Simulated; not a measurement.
YIn (CsCl type, Pm-3m) at seven volumes, plane-wave PAW PBE, scaled uniformly. One row is withheld.

```csv
V (Å³/atom),P (GPa)
24.339,6.49
25.141,3.97
25.944,1.83
26.746,0.00
27.548,-1.58
28.351,?
29.153,-4.10
```

Question: Fit the shown pressures and predict the withheld one.

Answer: P = (3/2)B₀(x^(7/2) − x^(5/2))[1 + (3/4)(B′ − 4)(x − 1)] with x = (V₀/V)^(2/3). Least squares on the six rows gives V₀ = 26.743 Å³/atom, B₀ = 56.7 GPa, B′ = 4.11. At V = 28.351, x = 0.9618 and P = -2.94 GPa. The run itself gave -2.93 GPa.

The workflow started from a Materials Project entry (that database holds measured and hypothetical structures alike); the Crystallography Open Database files this formula in space group No. 221, but the cells were not matched. Whether it is the stable phase at ambient conditions was not checked. The cell was relaxed with PBE under the symmetry of its start; phonons on a q-mesh show no instability. The run is not spin-polarised.

Potentials: the later of the program's two PAW sets.
